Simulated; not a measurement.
# CmAs₃ in the AuCu3-type structure

Method: PBEsol, scalar-relativistic; collinear spin; PAW, 420 eV, 8×8×8 k-mesh, Gaussian smearing of 0.05 eV; PAW files: the program's generated set soft_2.

```
Cm As
1.0
     4.28688    0.00000    0.00000
     0.00000    4.28688    0.00000
     0.00000    0.00000    4.28688
Cm As
1 3
Direct
  0.00000 0.00000 0.00000
  0.00000 0.50000 0.50000
  0.50000 0.50000 0.00000
  0.50000 0.00000 0.50000
```

The structure was built from a prototype; whether the compound forms in it isn't claimed.

Magnetic state: ferromagnetic, site spin moments Cm 6.41; As -0.05 μB.

The run above is the reference. The same cell was run again with other input settings; several of them aren't fit for production, so the rows show the settings' effect and aren't properties of the material.

```tsv
keys changed	outcome	ΔE (meV/atom)	P (GPa)	gap on the mesh (eV)	cell moment (μB)	largest force component (eV/Å)	SCF iterations	rough core-seconds	new warnings
none (reference)	converged	0.0	-0.1	metal	6.40	0.000	–	–	–
scf.mixing.preconditioner: "ldos"; scf.convergence.dr2_threshold: 1e-08; basis.xc_grid: 3	converged	0.0	-0.1	metal	6.40	0.000	12	25	stress scf threshold loose
basis.ecutrho_ratio: 4 → 12	converged	0.0	-0.1	metal	6.40	0.000	12	29	–
```

ΔE is the energy with the smearing extrapolated to zero. It is left out where the change alters the Hamiltonian or the spin treatment. The varied runs start from atomic densities (corrected by the program's trained start where that serves), with the default search for lower states unless a row changes it, while the reference went on from a saved state, so a magnet may end in another state whatever the setting.

What happens with these changes: accuracy: "low"; kpoints.mp_grid.grid: [8, 8, 8] → [6, 6, 6]?

outcome converged, ΔE (meV/atom) 3.5, P (GPa) 0.0, gap on the mesh (eV) metal, cell moment (μB) 6.37, largest force component (eV/Å) 0.000, SCF iterations 11, rough core-seconds 16.

1 further run (cut off, refused for memory, with changed atoms or starts, or in doubt) is left out.

Of the reference: Without a U the 5f levels of Cm lie too near the Fermi level, so their share of the states there, and what hangs on it, is overstated. Spin–orbit coupling, which matters for such heavy elements, is left out. The run wasn't fully tested for a lower electronic state. Site moments are of spin, integrated over atomic spheres. No antiparallel order was tried.

Hardware for the timed runs behind this: 4 threads of Arm Neoverse V1. The hosts were shared with other jobs. The program was a development build.
